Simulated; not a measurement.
**InSb and its competing phases**

All numbers below come from DFT PBE, scalar-relativistic, plane waves, PAW. Settings: cutoff 420 eV, Γ-centred meshes spaced at most about 0.3 Å⁻¹, and about 0.25 Å⁻¹ or finer for metals (2π included), Gaussian smearing. No spin polarisation.

Formation energies are uncorrected and refer to the elements' standard structures at the same level.

Temperature and zero-point effects are left out. These runs have no spin–orbit coupling, which can matter for Sb.

The competitors are the elements and 5 reference phases of this chemical system (from databases or known types: In2Sb, In3Sb, In5Sb3, InSb, InSb3), relaxed at the same level; other known phases may be missing.

The candidate was reached from: WC type (P-6m2).

```
In Sb
1.0
     4.29678    0.00000    0.00000
    -2.14839    3.72112    0.00000
     0.00000    0.00000    3.77336
In Sb
1 1
Direct
  0.66667 0.33333 0.50000
  0.00000 0.00000 0.00000
```

Task: Where does it stand against these competitors?

Result: Not the lowest form: another structure of the same formula lies lower. Its formation energy is 0.075 eV/atom. The lowest competing phase at this composition is this:

```json
{"phase": "InSb", "space group": "F-43m (No. 216)", "source": "COD", "share of atoms": "1.0000", "ΔE_f (eV/atom)": "-0.128"}
```

The candidate lies 0.20 eV/atom above this phase. The candidate matches no cell in the subsets of the Crystallography Open Database and the Materials Project at hand. A phase this far over the hull is unlikely to be made. It has the tungsten carbide type.
